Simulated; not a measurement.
# RaS in the rocksalt structure

Method: r²SCAN, scalar-relativistic; no spin polarisation; PAW, 600 eV, 6×6×6 k-mesh, Gaussian smearing of 0.05 eV; PAW files: the program's generated set soft_2.

```
Ra S
1.0
     0.00000    3.31117    3.31117
     3.31117    0.00000    3.31117
     3.31117    3.31117    0.00000
Ra S
1 1
Direct
  0.50000 0.50000 0.50000
  0.00000 0.00000 0.00000
```

This is a trial structure made by placing the elements on a prototype's sites, so it needn't be the stable form.

The run above is the reference. The same cell was run again with other input settings; several of them aren't fit for production, so the rows show the settings' effect and aren't properties of the material.

```tsv
keys changed	outcome	ΔE (meV/atom)	P (GPa)	gap on the mesh (eV)	cell moment (μB)	largest force component (eV/Å)	SCF iterations	rough core-seconds	new warnings
none (reference)	converged	0.0	0.0	2.78	–	0.000	–	–	–
kpoints.mp_grid.grid: [6, 6, 6] → [3, 3, 3]; hamiltonian.dispersion: "d4"; scf.lower_state_search: "standard"	converged	–	-0.3	3.09	–	0.000	7	4	–
crystal.symmetry: {"detect": false}	converged	0.0	0.0	2.78	–	0.000	7	40	–
accuracy: "low"; scf.occupations.method: "gaussian" → "cold"; scf.occupations.width: 0.05 → 0.1	converged	0.0	0.0	2.78	–	0.000	7	4	–
```

These changes also left energy (to 0.1 meV/atom), pressure, gap, moment and forces as in the reference: scf.n_extra_bands: 1 | scf.mixing.preconditioner: "resta"; scf.initial_density.chi_scale: 0.3 | scf.lower_state_search: "light".

ΔE is the energy with the smearing extrapolated to zero. It is left out where the change alters the Hamiltonian or the spin treatment. The varied runs start from atomic densities (corrected by the program's trained start where that serves), with the default search for lower states unless a row changes it.

Task: What happens with these changes: hamiltonian.xc: "r2scan" → "revpbe"?

Result: outcome converged, P (GPa) 1.1, gap on the mesh (eV) 2.56, largest force component (eV/Å) 0.000, SCF iterations 7, rough core-seconds 3.

The pair part of a dispersion correction pulls inward (a three-body part mostly pushes out), and in metals and ionic crystals with large ions it often overbinds.

2 further runs (cut off, refused for memory, with changed atoms or starts, or in doubt) are left out.

Of the reference: Semilocal functionals underestimate band gaps, commonly by a third or more. Scalar-relativistic only: spin–orbit splittings of the heavy atoms' levels are missing.

Hardware for the timed runs behind this: 2 threads of AMD EPYC 7R43 (Zen 3). The hosts were shared with other jobs. The program was a development build.
